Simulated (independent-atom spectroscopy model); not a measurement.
Ion backscattering of YbIn₂Pd

Material: YbIn₂Pd, density 9.239 g/cm³ (from a DFT-relaxed cell). Simulated ion backscattering from a thin film (Rutherford cross sections with L'Ecuyer screening, mean atomic weights, no energy loss or resonances); ideal resolution, and atoms about as light as the ion give no peak.

Conditions: 1 MeV ⁴He ions, scattering angle 170°.

```
energy (keV)  assignment  relative intensity  kinematic factor  cross section (b/sr)
         861          Pd                43.6            0.8612                  10.9
         871          In                99.0            0.8707                  12.4
         912          Yb               100.0            0.9123                  25.0
```
